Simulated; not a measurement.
# YSi$_{2}$: relaxation

The command:

```bash
dft run input.yaml --threads 2 --pin off --max-ram 2560MiB --backend cpu --events-out ev --progress --plain --runs-dir out
```

Input:

```yaml
crystal:
  lattice:
    - [2.043996, 3.540302, 0.0]
    - [-2.043996, 3.540302, 0.0]
    - [0.0, 0.0, 3.991884]
  atoms:
    - { symbol: Si, position: [0.3333, 0.3334, 0.5] }
    - { symbol: Si, position: [0.6666, 0.6667, 0.5] }
    - { symbol: "Y", position: [0.0, 0.0, 0.0] }
  symmetry: { tolerance: 0.0003 }
kpoints:
  mp_grid: { grid: [10, 10, 9], shift: [0, 0, 0] }
magnetization:
  spin_polarized: false
scf:
  occupations: { method: fermi_dirac }
  lower_state_search: "off"
hamiltonian:
  pseudopotentials: { kind: paw }
  xc: r2scan
basis:
  ecutwfc: 500
  fft_grid_basis: typed
relax:
  max_steps: 40
  cell: { p_target: 0.0 }
output:
  forces: true
  stress: true
  eigenvalues: true
  bader: true
  populations: true
  elf: true
  write_potential: true
  volumetric_format: npy
  dos:
    e_range: [-12, 8]
    de: 0.05
    projected: { site_lists: { Si: [Si], "Y": ["Y"] } }
  write_density: true
checkpoint:
  read: saved_state
```

Origin of the cell: a known structure type with other elements, at an estimated volume, so it need not be a known compound.

The smearing width isn't typed, so it takes its default of 0.1 eV.

The saved state is a converged single point of the same cell.

Steps («new basis» is an SCF on plane waves selected anew at the same cell):

```csv
step,ΔF (meV/atom),max force component (eV/Å),P (GPa),volume (Å³),SCF iterations,step was
1,0.0,0.000,-0.64,57.77,5,accepted
2,-0.2,0.000,0.13,57.26,4,accepted
3,-0.3,0.000,-0.01,57.37,4,accepted
4,-0.3,0.000,-0.01,57.37,5,new basis
```

The starting structure.

Space group P6/mmm (No. 191); the run's cell has a = 4.088 Å, b = 4.088 Å, c = 3.992 Å, α = 90.00°, β = 90.00°, γ = 60.00°. Shortest distances: Si–Si 2.36 Å, Si–Y 3.09 Å.

After:

Space group P6/mmm (No. 191); the run's cell has a = 4.077 Å, b = 4.077 Å, c = 3.985 Å, α = 90.00°, β = 90.00°, γ = 60.00°. Shortest distances: Si–Si 2.35 Å, Si–Y 3.08 Å.

```yaml
crystal:
  lattice:
    - [2.03854, 3.53085, 0.00000]
    - [-2.03854, 3.53085, 0.00000]
    - [0.00000, 0.00000, 3.98495]
  atoms:
    - { symbol: Si, position: [0.33333, 0.33333, 0.50000] }
    - { symbol: Si, position: [0.66667, 0.66667, 0.50000] }
    - { symbol: Y, position: [0.00000, 0.00000, 0.00000] }
```

- Free energy lowered by: 0.3 meV/atom
- Volume change: -0.71 %
- Final pressure: -0.01 GPa
- Relaxation steps listed: 4

Caveats: no moments, though an odd count or open d shells may carry them; the relaxation held the start's symmetry, so the end may be a saddle point.

The run took 22 s on 2 threads of Arm Neoverse V2, with other jobs on the host, peak memory 0.5 GiB, from a saved density.
